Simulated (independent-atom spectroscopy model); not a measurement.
Calculated: angle-resolved photoelectron peak ratio of a uniform film on a substrate, with effective attenuation lengths from TPP-2M inelastic mean free paths (nominal band gaps) corrected for elastic scattering by the single-scattering albedo, Dirac-Hartree-Slater cross sections, magic-angle geometry in the dipole approximation. Angles are from the surface normal. Film Au (18.89 g/cm³) on Si (2.33 g/cm³), photon energy 9251.7 eV, peaks Au 3p3/2 (film) and Si 1s (substrate).

Attenuation lengths: 4.57 nm for the film peak in the film, 5.14 nm for the substrate peak in the film and 12.1 nm in the substrate.

Question: The model is R = R∞·[1 − exp(−d/(L_f cos θ))]/exp(−d/(L_s cos θ)), with L_f and L_s the lengths of the film and substrate peaks in the film, and R∞ = 2.616 the ratio of the two bulk signals. How thick is the film?

```tsv
emission angle (°)	film/substrate ratio
0	0.693
10	0.704
20	0.742
30	0.812
40	0.932
45	1.02
50	1.14
55	1.30
```

Answer: d = 1.1 nm. At normal emission 1 − exp(−d/L_f) = 0.214 and exp(−d/L_s) = 0.807, which gives R ≈ 0.693.
